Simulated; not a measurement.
Input file for the unnamed code:

Unnamed-code input:
```yaml
crystal:
  lattice:
    - [0.0, 2.71982, 2.71982]
    - [2.71982, 0.0, 2.71982]
    - [2.71982, 2.71982, 0.0]
  atoms:
    - { symbol: Ag, position: [0.0, 0.0, 0.0] }
    - { symbol: Zr, position: [0.5, 0.5, 0.5] }
kpoints:
  mp_grid: { grid: [11, 11, 11] }
basis: { xc_grid: 2 }
hamiltonian:
  xc: pbe
  pseudopotentials: { kind: paw }
scf:
  occupations: { method: gaussian, width: 0.1 }
relax:
  f_tol: 0.02
  max_steps: 150
  cell: {}
output: { eigenvalues: true }
```

Output (shortened):

```
Relaxation: its limit of steps is 150 (relax.max_steps)
Pseudopotentials: kind: paw
Pseudopotential: Ag, paw, valence charge 19
Pseudopotential: Zr, paw, valence charge 12
Functional definition: PBE
Crystal: 2 atoms, lattice volume = 40.239 Å³
Basis set: ecut = 420 eV, 749 PW (Γ), exchange–correlation on 54×54×54 points (8 copies of the dense FFT grid, shifted against one another)
Bands: 20, of which v1, the nominal top of the filled ones, is band 16 counted from 1 (15 counted from 0)
Symmetry: 48 space group operations
Space group: Fm-3m (ITA 225), of the structure as read, at distance tolerance 3.4e-5 Å
k-points: 56 of 1331
Initial wavefunctions: pseudopotential atomic-orbital guess
Eigensolver: davidson
Functional: x = pbe(κ = 0.804, μ = 0.2195149727645171), c = pbe(β = 0.06672455060314922)
all-band conjugate gradients solve this SCF's bands
SCF 1 converged in 6 iterations: F = -11773.265155 eV  dr2 = 2.16e-8
relax step   1: F+E_penalty+E_count = -11773.26515506 eV  Δ(F+E_penalty+E_count) = +0.000e0 eV  max|allowed force component| = 0.0 eV/Å  Δτ_max = 0.0000 Å  P = +14.804 GPa  Ω = 40.239 Å³  (6 SCF iters, dr2 threshold 1.00e-7 eV, accepted)
density extrapolation: transplant  |δρ|_rms = 4.748e-2 e/Å³  SAD shift = 1.805e-1 e/Å³
Crystal: 2 atoms, lattice volume = 46.416 Å³
Basis set: ecut = 420 eV, 893 PW (Γ), exchange–correlation on 54×54×54 points (8 copies of the dense FFT grid, shifted against one another)
Initial density: handed on by an earlier stage of this run
Initial wavefunctions: those handed on with the density
SCF 2 converged in 7 iterations: F = -11773.477217 eV  dr2 = 2.68e-8
relax step   2: F+E_penalty+E_count = -11773.47721705 eV  Δ(F+E_penalty+E_count) = -2.121e-1 eV  max|allowed force component| = 0.0 eV/Å  Δτ_max = 0.0000 Å  P = -1.691 GPa  Ω = 46.416 Å³  energy of the carried Pulay correction = -1.459e-3 eV  (7 SCF iters, …
density extrapolation: transplant  |δρ|_rms = 4.129e-2 e/Å³  SAD shift = 1.904e-2 e/Å³
Crystal: 2 atoms, lattice volume = 45.697 Å³
SCF 3 converged in 5 iterations: F = -11773.481976 eV  dr2 = 1.78e-7
relax step   3: F+E_penalty+E_count = -11773.48197552 eV  Δ(F+E_penalty+E_count) = -4.758e-3 eV  max|allowed force component| = 0.0 eV/Å  Δτ_max = 0.0000 Å  P = -0.340 GPa  Ω = 45.697 Å³  energy of the carried Pulay correction = -1.300e-3 eV  (5 SCF iters, …
density extrapolation: transplant  |δρ|_rms = 4.195e-2 e/Å³  SAD shift = 4.775e-3 e/Å³
Crystal: 2 atoms, lattice volume = 45.519 Å³
SCF 4 converged in 4 iterations: F = -11773.482198 eV  dr2 = 1.74e-7
relax step   4: F+E_penalty+E_count = -11773.48219756 eV  Δ(F+E_penalty+E_count) = -2.220e-4 eV  max|allowed force component| = 0.0 eV/Å  Δτ_max = 0.0000 Å  P = +0.012 GPa  Ω = 45.519 Å³  energy of the carried Pulay correction = -1.260e-3 eV  (4 SCF iters, …
Crystal: 2 atoms, lattice volume = 45.519 Å³
Initial wavefunctions: pseudopotential atomic-orbital guess (no wavefunctions were taken with the density)
SCF 5 converged in 6 iterations: F = -11773.483287 eV  dr2 = 6.83e-12
relax step   5: F+E_penalty+E_count = -11773.48328696 eV  Δ(F+E_penalty+E_count) = -1.089e-3 eV  max|allowed force component| = 0.0 eV/Å  Δτ_max = 0.0000 Å  P = +0.010 GPa  Ω = 45.519 Å³  stress off target by 9.53e-3 GPa  SCF on the basis re-selected at this …
SCF converged after 6 iterations
Free energy (F): -11773.483287 eV
Harris-Foulkes:  -11773.483287 eV  (|F-HF|=1.82e-12)
Internal energy: -11773.466356 eV  (E = F + TS)
E sigma→0 (E₀):  -11773.474821 eV
Entropy (-TS):   -0.016931 eV (-8.466 meV/atom)
Fermi energy:    13.523523 eV
--- Per-component energies (eV) ---
  E_band       = -431.729397
  E_kinetic    = 857.343835
  E_local      = -3498.571111  (includes V_loc(G=0)·N_el)
  E_nonlocal   = 156.398512
  E_hartree    = 1483.435604
  E_xc         = -346.217412
  E_vxc        = -425.399559  (∫ρ·V_xc dr)
  E_paw        = -6853.455042  (= ΣΔE_a)
  E_vpaw       = -488.372686  (= ΣTr[D̂ρ^β])
  E_aug_tail   = 0.000329  (compensation charges beyond the density's cutoff)
  E_ewald      = -3572.401072
  E_smearing   = -0.016931  (= −TS)
  E_closure    =  0.000000  (closes the sum)
  Σ components = -11773.483287   (vs F -11773.483287, Δ=0.00e0)
--- Forces (eV/Å), atoms counted from 1 ---
  atom   1  Ag     0.00000000     0.00000000     0.00000000
  atom   2  Zr     0.00000000     0.00000000     0.00000000
  max |Σ_I F_I| component: 0.0 eV/Å
--- Stress (GPa, compression-positive) ---
        0.009534       0.000000       0.000000
        0.000000       0.009534       0.000000
        0.000000       0.000000       0.009534
  P = ⅓ Tr σ = 0.0095 GPa (0.095 kbar)
  The stress holds the Pulay correction. Without it, at fixed plane waves, as pw.x and ABINIT print it: P = -0.0261 GPa
  The stress includes an estimate of the error left by incomplete SCF convergence (largest component 0.0000 GPa).
--- Band table (eV; the first three rows and the last of 56) ---
  k-point 0: bands = ["-79.3230", "-42.7687", "-42.7687", "-42.7687", "-36.1214", "-14.0597", "-14.0597", "-14.0597", "7.1736", "7.6872", "7.6872", "8.0246", "8.0246", "8.0246", "14.8801", "14.8801", "14.8801", "16.2205", "16.2205", "21.1496"]
  k-point 1: bands = ["-79.3230", "-42.7690", "-42.7688", "-42.7688", "-36.1206", "-14.0684", "-14.0617", "-14.0617", "7.3213", "7.7310", "7.7310", "8.0325", "8.0600", "8.0600", "14.7001", "14.8550", "14.8550", "15.9613", "15.9613", "20.7614"]
  k-point 2: bands = ["-79.3229", "-42.7697", "-42.7688", "-42.7688", "-36.1186", "-14.0917", "-14.0673", "-14.0673", "7.7367", "7.8529", "7.8529", "8.0764", "8.1591", "8.1591", "14.2150", "14.6591", "14.6591", "15.5235", "15.5235", "19.6550"]
  k-point 55: bands = ["-79.3229", "-42.7703", "-42.7703", "-42.7697", "-36.1116", "-14.1270", "-14.1241", "-14.1046", "7.9237", "8.0846", "8.2379", "8.2426", "8.7049", "10.7639", "12.9879", "13.1126", "13.6739", "15.8390", "16.6685", "16.9356"]
  band table: 20 of 20 bands, residual norms ≤ 1.0e-3 eV
--- Relaxed structure (4 steps of the walk, 4 accepted, 1 SCFs on fresh bases) ---
  F+E_penalty+E_count = -11773.48328696 eV   max|allowed force component| = 0.0 eV/Å   (the final SCF, on the basis selected at the relaxed cell)
to start a new deck from the relaxed geometry:
  cell:  # Å, volume = 45.5195 Å³
    - [0.0, 2.833930260397159, 2.833930260397159]
    - [2.833930260397159, 0.0, 2.833930260397159]
    - [2.833930260397159, 2.833930260397159, 0.0]
  atoms:
    - { symbol: Ag, position: [0.0, 0.0, 0.0] }
    - { symbol: Zr, position: [0.5, 0.5, 0.5] }
```

Cost: very roughly 12 core-seconds on shared cores.

The start of the workflow was typed in or built on a structure type; neither database checked (COD, Materials Project) lists it. COD files the formula under space group No. 129. Its standing as an ambient phase is unchecked. The cell was relaxed with PBE under the symmetry of its start; its stability against distortions is not shown here. The run is not spin-polarised. Its formation energy is positive at this level, so the cell may be metastable or incomplete. Spin–orbit coupling is left out wherever it is not named.

Potentials: the later of the program's two PAW sets.

The unnamed code is a plane-wave DFT program.
